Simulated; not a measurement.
## Property card for Ru3W

Ru3W:
```yaml
crystal:
  lattice:
    - [3.83431, 0.00000, 0.00000]
    - [0.00000, 3.83431, 0.00000]
    - [0.00000, 0.00000, 3.83431]
  atoms:
    - { symbol: Ru, position: [0.00000, 0.50000, 0.50000] }
    - { symbol: Ru, position: [0.50000, 0.50000, 0.00000] }
    - { symbol: Ru, position: [0.50000, 0.00000, 0.50000] }
    - { symbol: W, position: [0.00000, 0.00000, 0.00000] }
```

Space group Pm-3m (No. 221), Cu3Au type; conventional cell a = 3.834 Å, b = 3.834 Å, c = 3.834 Å, α = 90.00°, β = 90.00°, γ = 90.00°.

Method: r²SCAN in a plane-wave PAW code. Geometry: relaxed at this level of theory. Other levels are named where they apply.

### Cell and energy

```yaml
volume_per_atom: 14.09 Å³
density: 14.35 g/cm³
Formation energy from the elements (no fitted shifts): -0.017 eV/atom
```

### Electronic structure

```yaml
electronic_character: metallic (no gap)
Density of states at the Fermi level: 0.89 states/eV per atom (mean over ±0.08 eV)
Gap with spin–orbit coupling: none (metallic)
```

### Mechanics

```yaml
Bulk modulus (Birch–Murnaghan fit): 3320 kbar
Pressure derivative B′: 4.6
Elastic constants (relaxed ions, GPa): C11 = 487, C12 = 257, C44 = 242
mechanical_stability: stable (all eigenvalues of C positive)
hill_bulk_and_shear_moduli: 333 and 180 GPa
Young's modulus: 457 GPa
Poisson's ratio: 0.27
debye_temperature_from_the_elastic_constants: 485 K
```

### Charges

```yaml
bader_charges: Ru -0.31, W +0.92 e
```

A made-up cell: these elements were put on the sites of a structure type; neither database checked (COD, Materials Project) lists it. Whether it is the stable phase at ambient conditions was not checked. Symmetry was held in the r²SCAN relaxation; its stability against distortions is not shown here. The run is not spin-polarised. As this level gives no gap, shear constants depend on the k-mesh and smearing (Fermi–Dirac, 0.1 eV here). The references are the lowest solids computed at this level, not always the standard phases. Scalar-relativistic: spin–orbit coupling is off unless named, which matters more the heavier the elements.

Potentials: the earlier of the program's two PAW sets. The files were generated under PBE; for other functionals the program regenerates the frozen cores, and for LDA and PBEsol the local potential too.
